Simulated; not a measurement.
The slice is one period of a {100} plane through atoms; its size isn't given.

These are PBE (plane waves to 420 eV, PAW, scalar-relativistic) values and carry that method's errors. Inside the PAW spheres the values are not all-electron values, and peaks at nuclei hang on which shells count as valence.

```
|@@@@@@%%##**++==----::::::::::----==++**##%%@@@@|
|@@@@@@%%##++==----::::::::::::::----==++##%%@@@@|
|@@%%%%##**++==----::::::::::::::----==++**##%%%%|
|%%####**++==----::::::::::::::::::----==++**####|
|****++++==----::::::..........::::::----==++++**|
|++++====----::::..................::::----====++|
|====------::::..........  ..........::::------==|
|--------::::......              ......::::------|
|----::::::::....                  ....::::::::--|
|::::::::::......                  ......::::::::|
|::::::::::......                  ......::::::::|
|::::::::::....                      ....::::::::|
|::::::::::......                  ......::::::::|
|::::::::::......                  ......::::::::|
|----::::::::....                  ....::::::::--|
|--------::::......              ......::::------|
|====------::::..........  ..........::::------==|
|++++====----::::..................::::----====++|
|****++++==----::::::..........::::::----==++++**|
|%%####**++==----::::::::::::::::::----==++**####|
|@@%%%%##**++==----::::::::::::::----==++**##%%%%|
|@@@@@@%%##++==----::::::::::::::----==++##%%@@@@|
|@@@@@@%%##**++==----::::::::::----==++**##%%@@@@|
|@@@@@@@@%%**++==----::::::::::----==++**%%@@@@@@|
```
Scale: ten equal steps from -1.69 (start of ' ') to 1.14 (end of '@'), in the order ' .:-=+*#%@'. Values: log₁₀ of the valence density in e/Å³. The map has 24 points along u (two characters each, u = 0 at the left) and 24 along v (v = 0 in the bottom row). The scale is logarithmic, as a density can span decades between atoms and voids.

```
|xxxxxx@@@@##==------::::::::::------==##@@@@xxxx|
|xxxxxx@@%%**==----::::::::::::::----==**%%@@xxxx|
|@@@@@@@@##++----::::::::::::::::::----++##@@@@@@|
|@@@@%%##++==--::::::::......::::::::--==++##%%@@|
|####**++==--::::::::..........::::::::--==++**##|
|======----::::::::..............::::::::----====|
|--------::::::........      ........::::::------|
|------::::::::....              ....::::::::----|
|----::::::::....                  ....::::::::--|
|::::::::::......                  ......::::::::|
|::::::::......                      ......::::::|
|::::::::......                      ......::::::|
|::::::::......                      ......::::::|
|::::::::::......                  ......::::::::|
|----::::::::....                  ....::::::::--|
|------::::::::....              ....::::::::----|
|--------::::::........      ........::::::------|
|======----::::::::..............::::::::----====|
|####**++==--::::::::..........::::::::--==++**##|
|@@@@%%##++==--::::::::......::::::::--==++##%%@@|
|@@@@@@@@##++----::::::::::::::::::----++##@@@@@@|
|xxxxxx@@%%**==----::::::::::::::----==**%%@@xxxx|
|xxxxxx@@@@##==------::::::::::------==##@@@@xxxx|
|xxxxxx@@@@##==------::::::::::------==##@@@@xxxx|
```
Scale: ten equal steps from 0.03 (start of ' ') to 0.55 (end of '@'), in the order ' .:-=+*#%@'. Values: electron localisation function (ELF). The map has 24 points along u (two characters each, u = 0 at the left) and 24 along v (v = 0 in the bottom row). Points within 0.5 Å of a nucleus are blanked (x), as the pseudised field means little there.

Which relaxed crystal do these maps come from?
(A) hypothetical Sb (diamond)
(B) hypothetical Au (diamond)
(C) hypothetical Pd (diamond)

C, hypothetical Pd (diamond). Atoms on the slice: Pd at (0.00, 0.00)

All were relaxed with their symmetry unable to fall. Au was placed on the diamond prototype; in this space group it isn't among the measured cells at hand, so it is a hypothetical phase, unless it forms under other conditions; the measured ambient cells at hand have space group No. 225. Pd is run without spin polarisation. Pd was placed on the diamond prototype; in this space group it isn't among the measured cells at hand, so it is a hypothetical phase, unless it forms under other conditions; the measured ambient cells at hand have space group No. 225. Sb was placed on the diamond prototype; in this space group it isn't among the measured cells at hand, so it is a hypothetical phase, unless it forms under other conditions; the measured ambient cells at hand have space group No. 166. Spin-orbit coupling is left out.
